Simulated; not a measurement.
## Two-dimensional GaScZnO4, first-principles data

GaScZnO$_{4}$:
```xyz
7
Lattice="3.2086 0.0000 0.0000 -1.6043 2.7788 0.0000 0.0000 0.0000 40.0000" Properties=species:S:1:pos:R:3 pbc="T T F"
O      0.0000     0.0000    23.4062
Ga     0.0000     1.8525    17.1355
O      0.0000     1.8525    18.9387
Zn     1.6043     0.9263    23.2877
O      1.6043     0.9263    20.9871
Sc     0.0000     0.0000    20.2028
O      0.0000     0.0000    16.5938
```
The layer is periodic in x and y and isolated along z.

Method: plane-wave PAW r²SCAN+D4. Lattice and atoms are relaxed at this level; other levels are named.

**Structure**

- In-plane lattice = a = 3.209 Å
- Distance between the outermost nuclei = 6.81 Å

**Electronic structure**

- Electronic character: metallic
- Work function: 5.85 from the upper, 3.77 eV from the lower vacuum level
- Step of the vacuum level across the layer: 2.08 eV

**Charges**

* **Bader charges**: O -1.39 to -1.25, Ga +1.86, Zn +1.33, Sc +2.09 e

Space group P3m1 (InGaZnO4 single slab-type). The layer was typed in or built on a layer type; whether it exists free-standing was not checked. The cell was relaxed with r²SCAN+D4 under the symmetry of its start; whether a distortion lowers the energy is not shown. No spin polarisation was allowed.

Potentials: the later of the program's two PAW sets.
